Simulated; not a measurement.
YAs₄Si₂:
```
CELL_PARAMETERS angstrom
      3.78653     0.00000     0.00000
     -1.89326     3.27923     0.00000
      0.00000     0.00000    47.00000
ATOMIC_POSITIONS crystal
  As 0.33333 0.66667 0.39167
  Si 0.66667 0.33333 0.41366
  As 0.66667 0.33333 0.46252
  Y  0.00000 0.00000 0.50000
  As 0.33333 0.66667 0.53748
  Si 0.33333 0.66667 0.58634
  As 0.66667 0.33333 0.60833
```
The layer is periodic in x and y and isolated along z.

In-plane strain on the r²SCAN+D4-relaxed layer, atoms relaxed; r²SCAN+D4 in a plane-wave PAW code. Strained cells keep their symmetry and size, so buckling under compression is not allowed; words on stability below refer to the unstrained layer.

```tsv
strain x / y (%)	ΔE (meV/atom)	tension xx (N/m)	tension yy (N/m)	thickness (Å)	work function (eV)
-4 / -4	36.2	-8.85	-8.85	10.38	5.05
-2 / -2	8.7	-4.10	-4.10	10.28	5.19
-1 / 0	0.7	-1.38	-0.56	10.21	5.29
0 / 0	0.0	0.01	0.01	10.18	5.32
1 / 0	___	___	___	___	___
2 / 2	___	___	___	___	___
4 / 4	30.4	6.28	6.28	10.01	5.57
```

Q: Fill in the missing entries.

A: 
- 1 / 0, ΔE (meV/atom): 0.7
- 1 / 0, tension xx (N/m): 1.30
- 1 / 0, tension yy (N/m): 0.55
- 1 / 0, thickness (Å): 10.16
- 1 / 0, work function (eV): 5.36
- 2 / 2, ΔE (meV/atom): 8.0
- 2 / 2, tension xx (N/m): 3.45
- 2 / 2, tension yy (N/m): 3.45
- 2 / 2, thickness (Å): 10.09
- 2 / 2, work function (eV): 5.45

Space group P-3m1 (MA2Z4 (octahedral core, outer Z over the far inner Z)-type). The layer was typed in or built on a layer type; whether it exists free-standing was not checked. The cell was relaxed with r²SCAN+D4 under the symmetry of its start; whether a distortion lowers the energy is not shown. The workflow began spin-polarised and lost its moments. The cell computed holds one Y atom, so no antiferromagnetic order between Y atoms was within reach.

Potentials: the later of the program's two PAW sets.
